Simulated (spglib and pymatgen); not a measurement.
## LiHg: a form to analyse

This cell was written in a non-standard basis with a shifted origin.

```cif
data_HgLi
_chemical_formula_sum 'Hg1 Li1'
_space_group_name_H-M_alt 'P 1'
_space_group_IT_number 1
_cell_length_a 5.71807
_cell_length_b 3.30133
_cell_length_c 4.66879
_cell_angle_alpha 135.000
_cell_angle_beta 90.000
_cell_angle_gamma 125.264
loop_
_space_group_symop_operation_xyz
  'x, y, z'
loop_
_atom_site_label
_atom_site_type_symbol
_atom_site_fract_x
_atom_site_fract_y
_atom_site_fract_z
_atom_site_occupancy
Hg1 Hg 0.96188 0.41122 0.03519 1
Li1 Li 0.46188 0.41122 0.03519 1
```

Question: What is the symmetry of this crystal? Give space group, standard cell and sites.

Answer: Cubic, point group m-3m, Pearson symbol cP2, CsCl type structure; the primitive cell holds 2 atoms. Sites, in one of the equivalent choices of origin:

Space group Pm-3m (No. 221); a = b = c = 3.301 Å, α = β = γ = 90.00°

```tsv
atom	site	symmetry	x	y	z
Li	1b	m-3m	0.5000	0.5000	0.5000
Hg	1a	m-3m	0.0000	0.0000	0.0000
```

Structure: Materials Project mp-2012, relaxed with DFT. By spglib and pymatgen, symprec 0.01 Å.
